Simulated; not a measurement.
Input:

Na2CrO4:
```cif
data_Cr2Na4O8
_chemical_formula_sum 'Na4 Cr2 O8'
_space_group_name_H-M_alt 'P 1'
_space_group_IT_number 1
_cell_length_a 5.42783
_cell_length_b 5.42783
_cell_length_c 7.08528
_cell_angle_alpha 90.000
_cell_angle_beta 90.000
_cell_angle_gamma 114.906
loop_
_space_group_symop_operation_xyz
  'x, y, z'
loop_
_atom_site_label
_atom_site_type_symbol
_atom_site_fract_x
_atom_site_fract_y
_atom_site_fract_z
_atom_site_occupancy
Na1 Na 0.18624 0.81376 0.25000 1
Na2 Na 0.81376 0.18624 0.75000 1
Na3 Na 0.50000 0.50000 0.00000 1
Na4 Na 0.50000 0.50000 0.50000 1
Cr1 Cr 0.85428 0.14572 0.25000 1
Cr2 Cr 0.14572 0.85428 0.75000 1
O1 O 0.24939 0.75061 0.56295 1
O2 O 0.75061 0.24939 0.43705 1
O3 O 0.75061 0.24939 0.06295 1
O4 O 0.24939 0.75061 0.93705 1
O5 O 0.18917 0.27004 0.25000 1
O6 O 0.81083 0.72996 0.75000 1
O7 O 0.27004 0.18917 0.75000 1
O8 O 0.72996 0.81083 0.25000 1
```

This is the r²SCAN-relaxed structure.

**Question.** All from plane-wave PAW r²SCAN, unless another level is named. Give the Bader charges.

**Answer.** Na +0.90, Cr +2.18, O -1.02 to -0.96 e.

Space group Cmcm. The workflow started from a Materials Project entry (that database holds measured and hypothetical structures alike); the Crystallography Open Database files this formula in space group No. 63, but the cells were not matched. Its standing as an ambient phase is unchecked. Symmetry was held in the r²SCAN relaxation; whether a distortion lowers the energy is not shown. The run is not spin-polarised. No Hubbard U is applied.

Potentials: the later of the program's two PAW sets.
